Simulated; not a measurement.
The relaxed structure here is a generated cell of NbAs: the first start was made by placing the elements on the sites of a structure type, and the end was not matched to a known phase here, so it may be hypothetical.

The end point of a relaxation of NbAs. Space group Cmcm (No. 63). Calculation: PBE (plane waves to 420 eV, PAW, scalar-relativistic).

```cif
data_As4Nb4
_chemical_formula_sum 'As4 Nb4'
_space_group_name_H-M_alt 'Cmcm'
_space_group_IT_number 63
_space_group_name_Hall '-C 2c 2'
_cell_length_a 3.35296
_cell_length_b 9.56631
_cell_length_c 4.48969
_cell_angle_alpha 90.000
_cell_angle_beta 90.000
_cell_angle_gamma 90.000
loop_
_space_group_symop_operation_xyz
  'x, y, z'
  '-x, -y, -z'
  '-x, -y, z+1/2'
  'x, y, -z+1/2'
  'x, -y, -z'
  '-x, y, z'
  '-x, y, -z+1/2'
  'x, -y, z+1/2'
  'x+1/2, y+1/2, z'
  '-x+1/2, -y+1/2, -z'
  '-x+1/2, -y+1/2, z+1/2'
  'x+1/2, y+1/2, -z+1/2'
  'x+1/2, -y+1/2, -z'
  '-x+1/2, y+1/2, z'
  '-x+1/2, y+1/2, -z+1/2'
  'x+1/2, -y+1/2, z+1/2'
loop_
_atom_site_label
_atom_site_type_symbol
_atom_site_symmetry_multiplicity
_atom_site_Wyckoff_symbol
_atom_site_fract_x
_atom_site_fract_y
_atom_site_fract_z
_atom_site_occupancy
As1 As 4 c 0.00000 0.38090 0.25000 1
Nb1 Nb 4 c 0.00000 0.09340 0.25000 1
```
(The calculation used a cell of 4 atoms; values per cell refer to that cell.)

```json
{
 "volume_per_atom": "18.00 Å³",
 "band_gap": "no gap (metallic)",
 "Density of states at the Fermi level": "about 0.40 states/eV/atom (0.05 eV Fermi–Dirac broadening, 15×15×10 k-mesh)",
 "shortest_distances": "As–Nb 2.63 Å; Nb–Nb 2.87 Å; As–As 3.20 Å",
 "k-mesh": "15×15×10"
}
```

Band energies at high-symmetry points (eV from the Fermi level; labels of this space group; no spin-orbit coupling), from −5 eV up to 2.3 eV:

```csv
point,energies
Γ,-4.82 -3.81 -2.70 -2.25 -1.63 -1.48 -1.45 -0.54 -0.22 0.96 1.43 1.59 1.96
Y,-4.77 -3.75 -3.51 -3.16 -2.20 -1.50 -0.98 -0.42 -0.11 -0.01 0.87 1.74
C0,-3.82 -2.94 -2.34 -1.15 0.48 0.80 1.46 2.12 2.25
Σ0,-3.82 -2.94 -2.34 -1.15 0.48 0.80 1.46 2.12 2.25
Z,-2.96 -2.96 -2.52 -2.52 -1.47 -1.47 1.70 1.70 1.90 1.90
A0,-4.72 -4.72 -4.24 -4.24 -2.11 -2.11 -0.90 -0.90 0.63 0.63 1.25 1.25
E0,-4.72 -4.72 -4.24 -4.24 -2.11 -2.11 -0.90 -0.90 0.63 0.63 1.25 1.25
T,-2.43 -2.43 -2.01 -2.01 -1.49 -1.49 1.16 1.16
```

No spin polarisation in the result.

The run could not lose the symmetry of its start, so the end can be a saddle point.
